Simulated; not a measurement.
A run. Input:

Input:
```yaml
crystal:
  lattice:
    - [-2.8442533503, 4.3259669204, 4.9123458389]
    - [2.8442533503, -4.3259669204, 4.9123458389]
    - [2.8442533503, 4.3259669204, -4.9123458389]
  atoms:
    - { symbol: Cs, position: [0.4587630766, 0.9587630766, 0.5] }
    - { symbol: Cs, position: [0.0597658064, 0.0597658064, 0.0] }
    - { symbol: Ti, position: [0.4611950178, 0.6708087055, 0.7903863123] }
    - { symbol: Ti, position: [0.8804223933, 0.6708087055, 0.2096136877] }
    - { symbol: Al, position: [0.6379909944, 0.3271145344, 0.3108764601] }
    - { symbol: Al, position: [0.0162380743, 0.3271145344, 0.6891235399] }
    - { symbol: O, position: [0.0418494036, 0.5068671397, 0.0305941991] }
    - { symbol: O, position: [0.4762729406, 0.0112552045, 0.9694058009] }
    - { symbol: O, position: [0.0418494036, 0.0112552045, 0.5349822639] }
    - { symbol: O, position: [0.4762729406, 0.5068671397, 0.4650177361] }
    - { symbol: O, position: [0.7880842914, 0.5031317234, 0.284952568] }
    - { symbol: O, position: [0.2181791554, 0.5031317234, 0.715047432] }
    - { symbol: O, position: [0.7816027827, 0.2816027827, 0.5] }
    - { symbol: O, position: [0.6615137191, 0.6615137191, 0.0] }
kpoints:
  mp_grid: { grid: [6, 6, 6] }
  band_path:
    path:
      - [[0.0, 0.0, 0.0], [0.5, 0.5, -0.5], [0.3338105511, 0.6661894489, -0.3338105511]]  # Γ-X-F_2
      - [[-0.3338105511, 0.3338105511, 0.3338105511], [0.0, 0.0, 0.0], [0.4438779988, -0.4438779988, 0.4438779988]]  # Σ_0-Γ-Y_0
      - [[0.5561220012, 0.4438779988, -0.4438779988], [0.5, 0.5, -0.5]]  # U_0-X
      - [[0.0, 0.0, 0.0], [0.0, 0.5, 0.0], [0.25, 0.25, 0.25], [0.5, 0.0, 0.0], [0.0, 0.0, 0.0], [0.0, 0.0, 0.5], [0.25, 0.25, 0.25]]  # Γ-R-W-S-Γ-T-W
      - [VBM, CBM]
    npoints: 5
basis: { xc_grid: 2 }
hamiltonian:
  xc: lda
  pseudopotentials: { kind: paw }
scf:
  n_extra_bands: 28
  convergence: { dr2_threshold: 0.0000000001 }
  occupations: { method: fixed }
checkpoint: { write: static.run }
output:
  forces: true
  stress: true
  eigenvalues: true
  cutoff_correction: 700 eV
  dos:
    e_range: [-15.0, 12.0]
    de: 0.05
    nscf_kmesh: { grid: [9, 9, 9] }
    projected: { site_lists: { cell: [Al, Cs, O, Ti] } }
```

Output (shortened):

```
Pseudopotential: Cs, paw, valence charge 9
Pseudopotential: Ti, paw, valence charge 12
Pseudopotential: Al, paw, valence charge 3
Pseudopotential: O, paw, valence charge 6
Functional definition: SPW92
Crystal: 14 atoms, lattice volume = 241.769 Å³
Basis set: ecut = 420 eV, 4695 PW (Γ), exchange–correlation on 96×96×96 points (8 copies of the dense FFT grid, shifted against one another)
Bands: 76, of which v1, the nominal top of the filled ones, is band 48 counted from 1 (47 counted from 0)
Symmetry: 4 space group operations
Space group: Imm2 (ITA 44), of the structure as read, at distance tolerance 6.2e-5 Å
k-points: 46 of 216 (time reversal used)
SCF iter   1: F=—  HF=-21398.277110 eV  |F-HF|=—  |Δ(HF+E_count)|=         —  Δρ=1.33e-2  dr2=4.17e-1  ethr=1.77e-3  ⟨swp⟩=4.3  Hψ=12650  notcnv=0  defer=1186
preconditioner: auto → Resta (q_TF=auto, 2.339 Å⁻¹)
SCF iter   2: F=—  HF=-21398.208056 eV  |F-HF|=—  |Δ(HF+E_count)|=   6.91e-2  Δρ=7.93e-3  dr2=1.32e-1  ethr=4.34e-4  ⟨swp⟩=2.0  Hψ=5282  notcnv=0  defer=1188
SCF iter   3: F=—  HF=-21398.183039 eV  |F-HF|=—  |Δ(HF+E_count)|=   2.50e-2  Δρ=2.07e-3  dr2=8.62e-3  ethr=1.37e-4  ⟨swp⟩=2.0  Hψ=3737  notcnv=0  defer=1195
SCF iter   4: F=—  HF=-21398.180923 eV  |F-HF|=—  |Δ(HF+E_count)|=   2.12e-3  Δρ=8.06e-4  dr2=1.19e-3  ethr=8.98e-6  ⟨swp⟩=2.0  Hψ=4374  notcnv=0  defer=1196
SCF iter   5: F=—  HF=-21398.180693 eV  |F-HF|=—  |Δ(HF+E_count)|=   2.30e-4  Δρ=3.03e-4  dr2=2.10e-4  ethr=1.24e-6  ⟨swp⟩=2.1  Hψ=4047  notcnv=0  defer=1024
SCF iter   6: F=—  HF=-21398.180661 eV  |F-HF|=—  |Δ(HF+E_count)|=   3.27e-5  Δρ=8.28e-5  dr2=1.56e-5  ethr=2.19e-7  ⟨swp⟩=2.0  Hψ=4022  notcnv=0  defer=952
SCF iter   7: F=—  HF=-21398.180669 eV  |F-HF|=—  |Δ(HF+E_count)|=   8.59e-6  Δρ=6.66e-5  dr2=9.68e-6  ethr=1.62e-8  ⟨swp⟩=2.0  Hψ=4181  notcnv=0  defer=950
SCF iter   8: F=—  HF=-21398.180668 eV  |F-HF|=—  |Δ(HF+E_count)|=   1.73e-6  Δρ=9.17e-6  dr2=2.69e-7  ethr=1.01e-8  ⟨swp⟩=2.0  Hψ=4019  notcnv=0  defer=949
SCF iter  13: F=-21398.180684 eV  HF=-21398.180684 eV  |F-HF|=3.27e-11  |Δ(HF+E_count)|=  1.35e-10  Δρ=1.74e-7  dr2=8.37e-11  ethr=1.00e-12  ⟨swp⟩=14.7  Hψ=21351  notcnv=0
SCF 1 converged in 13 iterations: F = -21398.180684 eV  dr2 = 8.37e-11
NSCF: frozen V_eff on 46 k-points
NSCF: frozen V_eff on 46 k-points
NSCF: frozen V_eff on 46 k-points
NSCF: frozen V_eff on 46 k-points
NSCF: frozen V_eff on 46 k-points
NSCF: frozen V_eff on 2 k-points
NSCF: frozen V_eff on 6 k-points
NSCF: frozen V_eff on 9 k-points
NSCF: frozen V_eff on 9 k-points
NSCF: frozen V_eff on 65 k-points
NSCF: frozen V_eff on 125 k-points
SCF converged after 13 iterations
Free energy (F): -21398.180684 eV
Harris-Foulkes:  -21398.180684 eV  (|F-HF|=3.27e-11)
Internal energy: -21398.180684 eV  (E = F + TS)
E sigma→0 (E₀):  -21398.180684 eV
Estimated correction to a cutoff of 700 eV: -0.072344 eV
Fermi energy:    3.928732 eV
--- Per-component energies (eV) ---
  E_band       = -727.553537
  E_kinetic    = 2289.673550
  E_local      = -7435.652740  (includes V_loc(G=0)·N_el)
  E_nonlocal   = 502.292551
  E_hartree    = 2957.453712
  E_xc         = -1202.708503
  E_vxc        = -1307.415711  (∫ρ·V_xc dr)
  E_paw        = -13868.179136  (= ΣΔE_a)
  E_vpaw       = -691.379009  (= ΣTr[D̂ρ^β])
  E_aug_tail   = 0.020374  (compensation charges beyond the density's cutoff)
  E_ewald      = -4643.160309
  E_core_change = 2.079818  (= ΣΔE_core)
  E_smearing   =  0.000000  (= −TS)
  E_closure    = 0.000000  (closes the sum)
  Σ components = -21398.180684   (vs F -21398.180684, Δ=0.00e0)
  [band-id]    e_kinetic+e_local+e_nonlocal+2·e_hartree+e_vxc+e_vpaw+e_augmentation_tail = -727.553561   (vs E_band -727.553537, Δ=-2.43e-5)
--- Forces (eV/Å), atoms counted from 1 ---
  atom   1  Cs     0.00000000     0.00000000     0.00011595
  atom   2  Cs     0.00000000     0.00000000    -0.00034427
  atom   3  Ti     0.00000000     0.00010791     0.00022851
  atom   4  Ti     0.00000000    -0.00010791     0.00022851
  atom   5  Al     0.00000000     0.00015876     0.00070515
  atom   6  Al     0.00000000    -0.00015876     0.00070515
  atom   7  O      0.00000108    -0.00034316     0.00009226
  atom   8  O     -0.00000108     0.00034316     0.00009226
  atom   9  O     -0.00000108    -0.00034316     0.00009226
  atom  10  O      0.00000108     0.00034316     0.00009226
  atom  11  O      0.00000000    -0.00016185    -0.00051056
  atom  12  O      0.00000000     0.00016185    -0.00051056
  atom  13  O      0.00000000     0.00000000    -0.00182046
  atom  14  O      0.00000000     0.00000000     0.00083368
  max |Σ_I F_I| component: 1.19e-7 eV/Å
--- Stress (GPa, compression-positive) ---
        0.003439       0.000000       0.000000
        0.000000      -0.007911       0.000000
        0.000000       0.000000       0.001557
  P = ⅓ Tr σ = -0.0010 GPa (-0.010 kbar)
--- Band table (eV; the first three rows and the last of 46) ---
  k-point 0: bands = ["-50.8201", "-50.8180", "-27.6365", "-27.5805", "-27.5773", "-27.5574", "-27.5535", "-27.5458", "-15.3682", "-15.2760", "-12.6822", "-12.3367", "-11.9472", "-11.7957", "-11.7706", "-11.7564", "-11.7541", "-11.4926", "-2.6308", "-2.2796", …
  k-point 1: bands = ["-50.8201", "-50.8180", "-27.6365", "-27.5805", "-27.5772", "-27.5575", "-27.5536", "-27.5458", "-15.3603", "-15.2790", "-12.6551", "-12.3166", "-11.9952", "-11.8658", "-11.7647", "-11.7540", "-11.7168", "-11.4810", "-2.6000", "-2.2955", …
  k-point 2: bands = ["-50.8201", "-50.8180", "-27.6363", "-27.5806", "-27.5770", "-27.5578", "-27.5539", "-27.5459", "-15.3434", "-15.2863", "-12.5702", "-12.2941", "-12.0959", "-11.9635", "-11.7577", "-11.7461", "-11.6869", "-11.4625", "-2.5017", "-2.3117", …
  k-point 45: bands = ["-50.8201", "-50.8181", "-27.6365", "-27.5812", "-27.5767", "-27.5575", "-27.5534", "-27.5458", "-15.3373", "-15.2916", "-12.5414", "-12.5400", "-12.0768", "-11.7957", "-11.7715", "-11.7316", "-11.6828", "-11.4249", "-2.3633", …
```

Cost: about 9 core-minutes (a rough figure) on shared cores.

The workflow started from a Materials Project entry (that database holds measured and hypothetical structures alike); the Crystallography Open Database copy checked does not list it. Whether it is the stable phase at ambient conditions was not checked. Symmetry was held in the LDA relaxation; whether a distortion lowers the energy is not shown. No spin polarisation was allowed. Spin–orbit coupling is left out wherever it is not named.

Potentials: the later of the program's two PAW sets.

The program is a plane-wave DFT code.
